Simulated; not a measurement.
MgSnN₂ (Pna2_1) was relaxed and computed twice (plane waves, PAW), once with LDA and once with PBEsol.

```tsv
	run 1	run 2
cell	a = 5.912 Å, b = 6.885 Å, c = 5.477 Å, α = β = γ = 90.00°	a = 5.859 Å, b = 6.815 Å, c = 5.427 Å, α = 90.00°, β = 90.00°, γ = 90.00°
gap (eV)	1.12	1.26
ΔH_f (eV/atom)	-0.43	-0.57
B₀ by P(V) fit (GPa)	127	135
K_Hill (GPa)	127	136
G_Hill (GPa)	60.8	63.5
electron conductivity mass (mₑ)	0.15	0.16
Θ_D (K)	477	485
```

Problem. Which run used which functional?

Solution. Run 1 is PBEsol, run 2 is LDA.

All cells were relaxed under the symmetry of their starts (and spin orders); stability against distortions was not tested throughout. Scalar-relativistic: spin–orbit coupling is off unless named, which matters more the heavier the elements.

Potentials: the later of the program's two PAW sets.

The program is a plane-wave DFT code.

Formation energies count from the lowest solids of the elements computed at the same level, not from gases.
